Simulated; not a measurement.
In HSE06 in a plane-wave PAW code, AlN in the hexagonal phase (P6_3mc; Al on 2a, Al on 2b, N on 2a, N on 2b) relaxes to a = 3.095 Å, c = 10.020 Å. Al on 2a has 4 nearest neighbours from 1.89 Å (tetrahedral); Al on 2b has 4 nearest neighbours from 1.89 Å (tetrahedral); N on 2a has 4 nearest neighbours from 1.89 Å (tetrahedral); N on 2b has 4 nearest neighbours from 1.89 Å (tetrahedral).

The Kohn–Sham gap is 5.31 eV (indirect). The valence maximum lies at Γ and the conduction minimum at M (3 equivalent valleys).

An equation-of-state fit gives a bulk modulus of 212 GPa. Bader charges are Al +2.47, N -2.47 e.

A made-up cell: these elements were put on the sites of a structure type. Its sites differ from those of the usual phase in this space group: another stacking or structure type. The cell was relaxed with HSE06 under the symmetry of its start; whether a distortion lowers the energy is not shown. The hybrid was solved on a coarse mesh, the path and, where they were found, the r²SCAN edge points; its band edges are the extreme levels among these.

Potentials: the later of the program's two PAW sets.
